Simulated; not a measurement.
K$_{2}$Sn$_{2}$O$_{3}$:
```
CELL_PARAMETERS angstrom
     -4.18026     4.18026     4.18026
      4.18026    -4.18026     4.18026
      4.18026     4.18026    -4.18026
ATOMIC_POSITIONS crystal
  K  0.01838 0.50000 0.00000
  K  0.00000 0.01838 0.50000
  K  0.48162 0.48162 0.48162
  K  0.50000 0.00000 0.01838
  Sn 0.01006 0.01006 0.01006
  Sn 0.50000 0.00000 0.48994
  Sn 0.48994 0.50000 0.00000
  Sn 0.00000 0.48994 0.50000
  O  0.98304 0.25000 0.23304
  O  0.51696 0.75000 0.26696
  O  0.23304 0.98304 0.25000
  O  0.26696 0.51696 0.75000
  O  0.25000 0.23304 0.98304
  O  0.75000 0.26696 0.51696
```

Relaxed with r²SCAN. Special points in fractions of this cell's reciprocal vectors: Γ (0.000, 0.000, 0.000); H (0.500, -0.500, 0.500); N (0.000, 0.000, 0.500); P (0.250, 0.250, 0.250).

Problem. List the band energies nearest the valence-band maximum at these points for DFT-r²SCAN with spin–orbit coupling with PAW potentials.

Solution. In eV from the valence-band maximum; about four levels below and three above (degenerate sets whole), none deeper than 8.9 eV; points with the same levels are listed once.

```
k                    below                          above
-  -----------------------  -----------------------------
Γ  -1.19 -1.19 -1.19 -1.19            1.74 1.74 1.74 1.74
H    -2.21 -2.21 0.00 0.00  1.41 1.41 1.61 1.61 1.61 1.61
N  -1.63 -1.63 -1.50 -1.50            1.77 1.77 2.27 2.27
P  -1.96 -1.95 -1.95 -1.95                 2.85 2.85 2.85
```

Space group I2_13. The first step of the workflow began from a Materials Project structure, measured or hypothetical; the Crystallography Open Database copy checked does not list it. COD files the formula under space group No. 166, so this cell is another polymorph or a model. Its standing as an ambient phase is unchecked. Symmetry was held in the r²SCAN relaxation; its stability against distortions is not shown here.

Potentials: the later of the program's two PAW sets.
